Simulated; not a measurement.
**LaCl: frozen-core PAW against all-electron methods**

```
La Cl
1.0
     2.03079    1.17248    9.19867
    -2.03079    1.17248    9.19867
     0.00000   -2.34495    9.19867
La Cl
2 2
Cartesian
  0.0000 0.0000 6.0990
  0.0000 0.0000 21.4970
  0.0000 0.0000 10.6051
  0.0000 0.0000 16.9909
```

Atom numbers follow the list: La1, La2, Cl3, Cl4.

The cell is COD entry 4344186, as deposited and not checked against the literature; nothing was relaxed. The listed cell was then made from it by scaling, straining or moving an atom.

No spin–orbit coupling, which matters for the heavy atoms here.

Methods: DFT, PBEsol, PAW with the program's default frozen-core files, scalar-relativistic; DFT, PBEsol, all-electron PAW with datasets made for the crystal, scalar-relativistic; DFT, PBEsol, all-electron LAPW, scalar-relativistic.

For PAW: a Γ-centred 8×8×8 k mesh, Fermi–Dirac smearing of 0.03 eV, cutoff 420 eV, no spin polarisation; the PAW files were made with PBE, and the program remakes their frozen cores for this functional. The crystal-made all-electron datasets (AE datasets) take a cutoff of 240 eV at this cell. LAPW targets a basis error of 0.5 meV/atom. The runs share mesh, smearing and spin set-up. Plane-wave (PAW) pressures include the program's estimate of the Pulay term.

Stress and pressure are positive in compression.

The change that made this cell: equal xx and yy strain of -1 %.

| quantity | PAW | AE datasets | LAPW |
| --- | --- | --- | --- |
| pressure (GPa) | -0.93 | -0.91 | -0.91 |
| stress xx (GPa) | -1.07 | -1.05 | -1.05 |
| stress zz (GPa) | -0.65 | -0.63 | -0.63 |
| force on La1, z (eV/Å) | -0.199 | -0.202 | -0.201 |
| force on Cl3, z (eV/Å) | ? | 0.058 | 0.058 |

Q: Give the missing entry: row "force on Cl3, z (eV/Å)", column "PAW".

A: 0.062.

Cost: 3 timed runs behind this (inputs of 4 atoms) needed 12 to 54 s of wall time each, on one thread of Intel Xeon Platinum 8488C (Sapphire Rapids). Launch command: `dft run input.yaml --threads 1 --pin off --max-ram 4096MiB --backend cpu --events-out ev --progress --plain --runs-dir out`. The hosts were shared, and the program was a development build.
